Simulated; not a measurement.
TaGe$_{2}$P$_{4}$:
```yaml
crystal:
  lattice:
    - [3.62131, 0.00000, 0.00000]
    - [-1.81066, 3.13615, 0.00000]
    - [0.00000, 0.00000, 46.00000]
  atoms:
    - { symbol: P, position: [0.33333, 0.66667, 0.39510] }
    - { symbol: Ge, position: [0.66667, 0.33333, 0.41816] }
    - { symbol: P, position: [0.66667, 0.33333, 0.46895] }
    - { symbol: Ta, position: [0.00000, 0.00000, 0.50000] }
    - { symbol: P, position: [0.66667, 0.33333, 0.53105] }
    - { symbol: Ge, position: [0.66667, 0.33333, 0.58184] }
    - { symbol: P, position: [0.33333, 0.66667, 0.60490] }
```
The layer is periodic in x and y and isolated along z.

Relaxed with PBE. Special points in fractions of this cell's reciprocal vectors: Γ (0.000, 0.000, 0.000); M (0.500, 0.000, 0.000); K (0.333, 0.333, 0.000).

Q: List the band energies nearest the Fermi level at these points for DFT-PBE with PAW potentials.

A: In eV from the Fermi level; about four levels below and three above (degenerate sets whole), none deeper than 8.9 eV; points with the same levels are listed once.

```tsv
k	below	above
Γ	-0.82 -0.82 -0.80 -0.60 -0.60	0.45 2.04 2.16
M	-1.97 -1.08 -0.76 -0.41	1.36 1.58 2.03
K	-2.86 -1.68 -1.62 -1.56	0.83 1.34 1.50
```

Space group P-6m2 (MA2Z4 (prismatic core, outer Z over the empty site)-type). The layer was typed in or built on a layer type; whether it exists free-standing was not checked. Symmetry was held in the PBE relaxation; whether a distortion lowers the energy is not shown. The workflow began spin-polarised and lost its moments. The cell computed holds one magnetic atom, so no antiferromagnetic order was within reach. Scalar-relativistic: spin–orbit coupling is off unless named, which matters more the heavier the elements.

Potentials: the later of the program's two PAW sets.
